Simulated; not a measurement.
### Question
Each is relaxed and computed with DFT-LDA with PAW potentials. Which is the only metal?
A) AlSiCN, P3m1 (Al on 1b, Si on 1c, C on 1b, N on 1c)
B) SiH8N2F6, P6_3mc (Pearson symbol hP34)
C) Ta5Si3, I4/mcm (Si on 4a, Ta on 16l, Si on 8h, Ta on 4c)
D) Si3N4, Fd-3m (Si on 16c, Si on 8b, N on 32e)

### Answer
C, Ta5Si3, I4/mcm (Si on 4a, Ta on 16l, Si on 8h, Ta on 4c). Ta5Si3: metal; AlSiCN: gap 3.27 eV (indirect); SiH8N2F6: gap 7.19 eV (direct); Si3N4: gap 3.36 eV (indirect). Relaxed far from the usual cell of the phase: SiH8N2F6, P6_3mc (Pearson symbol hP34). Si3N4 in Fd-3m is the high-pressure spinel phase, not the ambient one. Standing as an ambient phase not checked: Ta5Si3, I4/mcm (Si on 4a, Ta on 16l, Si on 8h, Ta on 4c); AlSiCN, P3m1 (Al on 1b, Si on 1c, C on 1b, N on 1c). SiH8N2F6 is the salt (NH4)2SiF6, held together by ionic and hydrogen bonds. Unstable at this level: SiH8N2F6, P6_3mc (Pearson symbol hP34). All cells were relaxed under the symmetry of their starts (and spin orders); stability against distortions was not tested throughout. Rows with no word on spin ran without spin polarisation. Scalar-relativistic: spin–orbit coupling is off unless named, which matters more the heavier the elements.

Potentials: the later of the program's two PAW sets.
